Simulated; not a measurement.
The cell whose phonons are given is a generated cell of TaN: the first start was made by placing the elements on the sites of a structure type, and the end was not matched to a known phase here, so it may be hypothetical. Known forms of TaN include space group No. 225.

Phonons of a relaxed structure of TaN by density-functional perturbation theory (low response-accuracy setting, no LO–TO term) at Γ and zone-boundary points with q components 0 or ½ of the primitive reciprocal vectors. These are PBE (plane waves to 420 eV, PAW, scalar-relativistic) values and carry that method's errors. Γ-centred k-mesh 16×16×16, Fermi–Dirac smearing 0.05 eV. The values are rounded to 5 cm⁻¹; in metals and narrow-gap cells they move by 10 % and more with mesh and smearing.

```xyz
4
Lattice="-1.4574 1.4574 5.1440 1.4574 -1.4574 5.1440 1.4574 1.4574 -5.1440" Properties=species:S:1:pos:R:3 pbc="T T T"
Ta     0.0000     0.0000     2.5591
Ta     0.0000     1.4574     5.1311
N      0.0000     0.0000     6.8647
N      1.4574     0.0000     4.2927
```

Space group I4₁md (No. 109).

```tsv
q	wavenumbers (cm⁻¹; i marks imaginary)
Γ	0 (×3), 160 (×2), 265, 510 (×3), 530 (×2), 580
N (½, 0, 0)	155, 165, 180, 215, 240, 260, 480, 510, 525, 540, 565, 590
X (½, ½, 0)	195 (×2), 220 (×2), 230 (×2), 530 (×2), 560 (×2), 585 (×2)
M (½, ½, ½)	110 (×2), 120 (×2), 190 (×2), 510 (×2), 540 (×4)
```

No instability shows at these points (nothing beyond 15i cm⁻¹, the threshold used here). Other wavevectors were not sampled, so this does not prove stability.

No spin polarisation in the result.
